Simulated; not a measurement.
CaSe:
```xyz
4
Lattice="4.0979 0.0000 0.0000 0.0000 4.0979 0.0000 0.0000 0.0000 33.0000" Properties=species:S:1:pos:R:3 pbc="T T F"
Ca     0.0000     2.0489    15.1261
Se     2.0489     0.0000    14.9351
Se     0.0000     2.0489    18.0649
Ca     2.0489     0.0000    17.8739
```
The layer is periodic in x and y and isolated along z.

Relaxed with r²SCAN+D4.

Question: Tabulate the total density of states from r²SCAN+D4 (plane waves, PAW).

Answer: States/eV per cell of 4 atoms, means over 0.25 eV bins, energy of the bin centre from the valence-band maximum.

| E (eV) | total |
|---|---|
| -7.90 | 0.00 |
| -7.65 | 0.00 |
| -7.40 | 0.00 |
| -7.15 | 0.00 |
| -6.90 | 0.00 |
| -6.65 | 0.00 |
| -6.40 | 0.00 |
| -6.15 | 0.00 |
| -5.90 | 0.00 |
| -5.65 | 0.00 |
| -5.40 | 0.00 |
| -5.15 | 0.00 |
| -4.90 | 0.00 |
| -4.65 | 0.00 |
| -4.40 | 0.00 |
| -4.15 | 0.00 |
| -3.90 | 0.00 |
| -3.65 | 0.00 |
| -3.40 | 0.00 |
| -3.15 | 0.00 |
| -2.90 | 0.00 |
| -2.65 | 1.29 |
| -2.40 | 2.87 |
| -2.15 | 4.72 |
| -1.90 | 5.21 |
| -1.65 | 1.25 |
| -1.40 | 3.44 |
| -1.15 | 7.83 |
| -0.90 | 8.71 |
| -0.65 | 9.74 |
| -0.40 | 2.11 |
| -0.15 | 0.82 |
| 0.10 | 0.01 |
| 0.35 | 0.00 |
| 0.60 | 0.00 |
| 0.85 | 0.00 |
| 1.10 | 0.00 |
| 1.35 | 0.00 |
| 1.60 | 0.00 |
| 1.85 | 0.00 |
| 2.10 | 0.00 |
| 2.35 | 0.00 |
| 2.60 | 0.00 |
| 2.85 | 0.05 |
| 3.10 | 0.26 |
| 3.35 | 0.96 |
| 3.60 | 1.67 |
| 3.85 | 2.73 |
| 4.10 | 4.13 |
| 4.35 | 3.73 |
| 4.60 | 5.57 |
| 4.85 | 2.50 |

Space group P4/nmm (square). The layer was typed in or built on a layer type; whether it exists free-standing was not checked. The cell was relaxed with r²SCAN+D4 under the symmetry of its start; its stability against distortions is not shown here. Scalar-relativistic: spin–orbit coupling is off unless named, which matters more the heavier the elements.

Potentials: the later of the program's two PAW sets.
